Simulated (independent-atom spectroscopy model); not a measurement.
Angle-resolved photoemission from 1.1 nm VO₂ on GaAs

Simulated: angle-resolved photoelectron peak ratio of a uniform film on a substrate, with effective attenuation lengths from TPP-2M inelastic mean free paths (nominal band gaps) corrected for elastic scattering by the single-scattering albedo, Dirac-Hartree-Slater cross sections, magic-angle geometry in the dipole approximation. Angles are from the surface normal. Film VO₂ (4.18 g/cm³) on GaAs (5.32 g/cm³), photon energy 5414.7 eV, peaks V 2s (film) and As 2p3/2 (substrate).

Attenuation lengths: 7.00 nm for the film peak in the film, 6.10 nm for the substrate peak in the film and 6.23 nm in the substrate.

The ratio is R = R∞·[1 − exp(−d/(L_f cos θ))]/exp(−d/(L_s cos θ)), with L_f and L_s the first two lengths and R∞ = 0.5033 the ratio of the bulk signals, which holds the third.

| emission angle (°) | film/substrate ratio |
| --- | --- |
| 0 | 0.0877 |
| 10 | 0.0892 |
| 20 | 0.0939 |
| 30 | 0.103 |
| 40 | 0.118 |
| 45 | 0.129 |
| 50 | 0.145 |
| 55 | 0.165 |
